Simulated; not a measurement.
Question: TiTe$_{2}$ (CdI2 type, P-3m1) is relaxed with r²SCAN in a plane-wave PAW code. What lattice parameters of the conventional cell result?

Answer: a = 3.798 Å, c = 6.928 Å.

Question: Give the free coordinates with the occupied sites.

Answer: In one choice of origin and axes:

```
atom  site  symmetry       x       y       z
----  ----  --------  ------  ------  ------
Ti      1a      -3m.  0.0000  0.0000  0.0000
Te      2d       3m.  0.3333  0.6667  0.2457
```

Question: Is it a metal or does it have a gap at this level?

Answer: No gap at this level.

Symmetry was held in the r²SCAN relaxation. The run is not spin-polarised. A crystal of weakly bound layers computed without a dispersion correction: the cell and the soft elastic constants depend strongly on that. Spin–orbit coupling is left out wherever it is not named.

Potentials: the earlier of the program's two PAW sets.
